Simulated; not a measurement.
**MgCd2TeSe2 and its competing phases**

Computed with DFT PBE, scalar-relativistic, plane waves, PAW. All cells share a 420 eV cutoff and Γ-centred k meshes spaced at most about 0.3 Å⁻¹ (about 0.25 or finer for metals, 2π included). No spin polarisation.

The zero of energy is the elements' standard structures at the same level; no fitted shifts are applied.

Temperature and zero-point effects are left out. Spin–orbit coupling, which can matter for Te, is left out. The reference forms of Se and Te are held partly by dispersion forces, which this level lacks.

The competitors are the elements and 26 reference phases of this chemical system (from databases or known types, among them Cd2TeSe, Cd4Te3Se, Cd4TeSe3, CdSe, CdSe2, CdTe, Mg15Cd, Mg2Cd), relaxed at the same level; other known phases may be missing.

The candidate was reached from: LiSmCu2P2 type (P-3m1).

```cif
data_structure
_symmetry_space_group_name_H-M 'P 1'
_symmetry_Int_Tables_number 1
_cell_length_a 4.0858
_cell_length_b 4.0858
_cell_length_c 10.1396
_cell_angle_alpha 90.000
_cell_angle_beta 90.000
_cell_angle_gamma 120.000
_cell_volume 146.59
loop_
_atom_site_label
_atom_site_type_symbol
_atom_site_fract_x
_atom_site_fract_y
_atom_site_fract_z
_atom_site_occupancy
Mg1 Mg 0.00000 0.00000 0.50000 1
Cd1 Cd 0.66667 0.33333 0.81425 1
Cd2 Cd 0.33333 0.66667 0.18575 1
Te1 Te 0.00000 0.00000 0.00000 1
Se1 Se 0.66667 0.33333 0.34926 1
Se2 Se 0.33333 0.66667 0.65074 1
```

The lowest competing mixture at this composition:

```
phase       space group             source  share of atoms  ΔE_f (eV/atom)
 CdSe   F-43m (No. 216)  Materials Project          0.3333          -0.633
 CdTe   F-43m (No. 216)                COD          0.3333          -0.464
 MgSe  P6_3mc (No. 186)  Materials Project          0.3333          -1.261
```

Task: What are the hull's energy here, the candidate's formation energy and its margin?

Result: The hull lies at -0.786 eV/atom, the weighted sum of the last column. The candidate has -0.633 eV/atom, which is 153 meV/atom above it. The candidate matches no cell in the subsets of the Crystallography Open Database and the Materials Project at hand. It is metastable at best. Whether it is a true minimum wasn't tested by phonons.
